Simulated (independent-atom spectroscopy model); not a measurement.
Sm₃Tl₅: ion backscattering

Material: Sm₃Tl₅, density 10.746 g/cm³ (from a DFT-relaxed cell). Calculated for a thin film: kinematic factor at the mean atomic weight, Rutherford cross section in the laboratory frame with L'Ecuyer screening, area = atoms × cross section. Energy loss, isotope splitting and nuclear resonances are left out, resolution is ideal, and atoms about as light as the ion give no peak.

Conditions: 0.3 MeV ¹H ions, scattering angle 160°.

```
energy (keV)  assignment  relative intensity  kinematic factor  cross section (b/sr)
       292.3          Sm                35.8            0.9743                  56.5
       294.3          Tl               100.0            0.9811                  94.7
```
